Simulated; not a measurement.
**How far is this Al2O from the hull?**

The calculation used an electronic-structure code, DFT PBE, scalar-relativistic, plane waves, PAW. All cells share a 420 eV cutoff and Γ-centred k meshes spaced at most about 0.3 Å⁻¹ (about 0.25 or finer for metals, 2π included). No spin polarisation.

The zero of energy is the elements' standard structures at the same level (O₂ as a molecule); no fitted shifts are applied.

These are static total energies at zero pressure.

The competitors are the elements and 4 reference phases of this chemical system (from databases or known types: Al11O18, Al2O, Al2O3, AlO2), relaxed at the same level; some compounds that the Crystallography Open Database lists (AlO) aren't among them, so the margin is a lower bound.

The candidate was reached from: random cell.

```
Al O
1.0
     3.42223    0.00000    0.00000
     0.00000    3.42223    0.00000
     0.00000    0.00000    9.22682
Al O
4 2
Cartesian
  0.0000 0.0000 2.3067
  0.0000 0.0000 6.9201
  0.0000 1.7111 4.6134
  1.7111 0.0000 0.0000
  1.7111 1.7111 0.0000
  1.7111 1.7111 4.6134
```

Question: Is it stable, and against what?

Answer: Not stable. Its formation energy is -0.656 eV/atom. The lowest competing mixture at this composition is this:

| phase | space group | source | share of atoms | ΔE_f (eV/atom) |
| --- | --- | --- | --- | --- |
| Al | - | element | 0.4444 | 0.000 |
| Al2O3 | R-3c (No. 167) | Materials Project | 0.5556 | -2.978 |

The mixture lies at -1.655 eV/atom, and the candidate lies at least 1.00 eV/atom above it. The candidate matches no cell in the subsets of the Crystallography Open Database and the Materials Project at hand. The margin is far too high for a likely synthesis. The Crystallography Open Database lists this formula in another space group (No. 225).
